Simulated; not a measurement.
**Sc₃B₂N: a first pass over candidate cells**

Computed with DFT PBE, scalar-relativistic, plane waves, PAW. The screen uses 420 eV, coarse Γ-centred meshes (up to 0.6 Å⁻¹ on the start cell), Gaussian smearing of 0.15 eV, tolerances of 0.08 eV/Å and 0.8 GPa and 16 steps at most, with the symmetry of each start kept. No spin polarisation. Energies are free energies per atom, good to about 0.1 eV/atom between metallic cells, end volumes are rough, and groups of ends are read at 0.1 Å.

The candidates are structure types from databases with the species swapped, cells proposed by chemical analogy and random cells on Wyckoff sites, with guessed sizes.

```csv
#,made from,sites,V start (Å³/atom)
1,Rb3Br2Cl cell (I4/mmm),"Sc 4e, 2a; B 4e; N 2b",14.3
2,random sites (I4mm),"Sc 2a, 4b; B 4b; N 2a",13.1
3,random sites (Immm),"Sc 4e, 2d; B 4j; N 2c",15.2
4,proposed by analogy (P3m1),"Sc 1b, 1c, 1b; B 1c, 1a; N 1a",12.9
5,TbCo3B2 cell (P6/mmm),Sc 3g; B 2c; N 1a,11.9
6,random sites (P-6m2),"Sc 2h, 1d; B 2i; N 1a",15.4
7,In2GaAs3 cell (I-4m2),"Sc 2d, 4f; B 4e; N 2a",15.9
8,random sites (P1),"Sc 1a, 1a, 1a; B 1a, 1a; N 1a",13.7
9,random sites (R-3m),Sc 9e; B 6c; N 3a,15.8
10,random sites (I4/mmm),"Sc 4e, 2b; B 4c; N 2a",16.5
11,random sites (P3m1),"Sc 3d; B 1a, 1a; N 1a",15.9
12,random sites (P4mm),"Sc 2c, 1b; B 2c; N 1b",14.7
13,random sites (P1),"Sc 1a, 1a, 1a; B 1a, 1a; N 1a",16.3
14,YB2Ir3 cell (C2/m),"Sc 4f, 2d; B 4g; N 2a",13.1
15,random sites (P-62m),Sc 3f; B 2d; N 1b,16.1
16,proposed by analogy (P4/mbm),"Sc 4h, 2a; B 4g; N 2b",12.9
17,random sites (Pmm2),"Sc 1c, 2f; B 2h; N 1c",15.4
18,proposed by analogy (P4/mmm),"Sc 2e, 1c; B 2g; N 1d",12.9
19,Pr3MgAl2 cell (P4/mmm),"Sc 2h, 1d; B 2g; N 1a",16.3
20,random sites (Fmm2),"Sc 8c, 4a; B 8d; N 4a",13.8
21,NdCu3Pd2 cell (Imm2),"Sc 4c, 2b; B 4d; N 2a",13.6
22,random sites (P6/mmm),Sc 3g; B 2e; N 1b,16.2
23,CrFe3B2 cell (Fmm2),"Sc 4a, 8c; B 8b; N 4a",12.0
24,YB2Rh3 cell (P6/mmm),Sc 3f; B 2d; N 1b,13.3
25,random sites (I4/mmm),"Sc 4c, 2a; B 4d; N 2b",16.3
26,Nd2In3Cu cell (P3m1),"Sc 1c, 1c, 1a; B 1b, 1b; N 1a",14.3
27,random sites (C2/m),"Sc 4g, 2a; B 2d, 2b; N 2c",15.4
28,random sites (P4/mmm),"Sc 2e, 1b; B 2f; N 1d",16.7
29,proposed by analogy (Cmmm),"Sc 4j, 2a; B 4i; N 2c",12.9
30,Mo2AsP3 cell (Cm),"Sc 2a, 2a, 2a; B 2a, 2a; N 2a",10.9
31,random sites (C2),"Sc 4c, 2b; B 4c; N 2b",15.6
32,random sites (P-3m1),"Sc 2d, 1a; B 2d; N 1b",15.1
```

**Question.** What does the screen give?

**Answer.** The lowest end has space group P3m1 (No. 156) and 13.1 Å³/atom; only candidate 4 reaches it. The lowest start before relaxing, candidate 4, is that one. 1 other end lies within 0.1 eV/atom of it, so the top isn't resolved yet.

| # | E start (eV/atom) | E end (eV/atom) | end group | V end (Å³/atom) | finished | same end as |
| --- | --- | --- | --- | --- | --- | --- |
| 4 | 0.02 | 0.00 | P3m1 | 13.1 | yes | - |
| 29 | 0.11 | 0.06 | Cmmm | 12.8 | yes | - |
| 16 | 0.41 | 0.25 | P4/mbm | 13.2 | yes | - |
| 18 | 0.63 | 0.46 | P4/mmm | 14.1 | yes | - |
| 30 | 2.40 | 0.50 | Cm | 11.8 | stopped early | - |
| 23 | 1.74 | 0.57 | Fmm2 | 12.7 | stopped early | - |
| 8 | 3.75 | 0.58 | P1 | 15.3 | stopped early | - |
| 1 | 0.66 | 0.61 | I4/mmm | 13.7 | yes | - |
| 13 | 3.74 | 0.64 | P1 | 14.3 | stopped early | - |
| 26 | 1.96 | 0.68 | P3m1 | 15.6 | stopped early | - |
| 31 | 3.09 | 0.78 | C2 | 16.5 | stopped early | - |
| 20 | 2.65 | 0.79 | Fmm2 | 17.1 | yes | - |
| 19 | 1.25 | 0.80 | P4/mmm | 12.3 | yes | - |
| 15 | 2.98 | 0.82 | P-62m | 14.1 | yes | - |
| 32 | 3.09 | 0.85 | P-3m1 | 12.4 | stopped early | - |
| 6 | 1.54 | 0.91 | P-6m2 | 14.5 | yes | - |
| 7 | 1.25 | 1.01 | I-4m2 | 17.0 | yes | - |
| 21 | 2.26 | 1.03 | Imm2 | 15.4 | yes | - |
| 2 | 2.98 | 1.24 | I4mm | 17.0 | yes | - |
| 11 | 4.53 | 1.55 | P3m1 | 28.8 | yes | - |
| 22 | 2.36 | 1.55 | P6/mmm | 20.2 | yes | - |
| 27 | 4.82 | 1.62 | C2/m | 15.9 | stopped early | - |
| 17 | 4.78 | 1.62 | Pmm2 | 21.6 | stopped early | - |
| 10 | 1.85 | 1.73 | I4/mmm | 17.7 | yes | - |
| 24 | 2.20 | 1.84 | P6/mmm | 17.3 | yes | - |
| 14 | 2.23 | 1.84 | P6/mmm | 17.3 | yes | 24 |
| 5 | 2.52 | 1.84 | P6/mmm | 17.3 | yes | 24 |
| 12 | 3.61 | 1.98 | P4mm | 15.3 | yes | - |
| 9 | 3.44 | 2.03 | R-3m | 19.7 | yes | - |
| 3 | 6.24 | 2.29 | Immm | 17.9 | stopped early | - |
| 28 | 3.69 | 2.62 | P4/mmm | 17.9 | yes | - |
| 25 | 2.81 | 2.71 | I4/mmm | 17.5 | yes | - |

Energies count from the lowest end; groups are read at 0.1 Å. Cells stopped early, at the step cap or the time limit, are upper bounds. Ends are matched loosely, so a merged end can be a slightly distorted copy, and ends listed apart can be strained forms of one structure.

The runs shown took about 19 CPU minutes on Intel(R) Xeon(R) Platinum 8259CL CPU @ 2.50GHz (Skylake/Cascade Lake), a shared host. Some structure types and database cells were kept out of the candidates from the start, so a known form may be missing.
